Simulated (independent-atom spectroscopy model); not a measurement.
Calculated for a thin film: kinematic factor at the mean atomic weight, Rutherford cross section in the laboratory frame with L'Ecuyer screening, area = atoms × cross section. Energy loss, isotope splitting and nuclear resonances are left out, resolution is ideal, and atoms about as light as the ion give no peak. Conditions: 2.3 MeV ⁴He ions, scattering angle 120°.

Q: Which composition gives this spectrum?

```
energy (keV)  relative intensity
        1578                16.8
        1874                38.9
        2101               100.0
```

In this model the signal per atom, relative to the largest, is 0.0838 for the peak at 1578, 0.259 for the peak at 1874, 1.00 for the peak at 2101.

A. Cs₂Ni₂S₅
B. Cs₂Ni₃S₂
C. Cs₂Ni₃S₄
D. Cs₂Ni₃S

A: C. Assignments: 1578 S, 1874 Ni, 2101 Cs. Intensity over signal per atom gives S 16.8/0.0838 ≈ 200, Ni 38.9/0.259 ≈ 150, Cs 100.0/1.00 ≈ 100, in the ratio 4 : 3 : 2.
